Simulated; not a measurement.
Consider the following.

VBiO4:
```
VBiO4
1.0
    3.80889     2.72136     0.00000
   -3.80889     2.72136     0.00000
   -2.93455     0.00000     4.34792
V Bi O
1 1 4
Direct
  0.36078   0.36078   0.00000
  0.92460   0.92460   0.50000
  0.06198   0.32073   0.66056
  0.73459   0.34741   0.03631
  0.34741   0.73459   0.96369
  0.32073   0.06198   0.33944
```

This is the PBEsol-relaxed structure. Cartesian axes are those of the cell as given.

Problem. All from plane-wave PAW PBEsol, unless another level is named. Estimate the Born charges (a third of the trace).

Solution. V +4.01, Bi +4.84, O -2.26 to -2.17 e.

Problem. Predict the electronic dielectric constant ε∞ (DFPT).

Solution. 5.42 (xx), 4.48 (yy), 5.28 (zz).

Space group C2. The first step of the workflow began from a Materials Project structure, measured or hypothetical; the Crystallography Open Database copy checked does not list it. It is not the phase usual at ambient conditions (monoclinic scheelite). The PBEsol relaxation kept the symmetry of its start; its stability against distortions is not shown here. The run is not spin-polarised. No Hubbard U is applied. Spin–orbit coupling is left out wherever it is not named.

Potentials: the later of the program's two PAW sets.
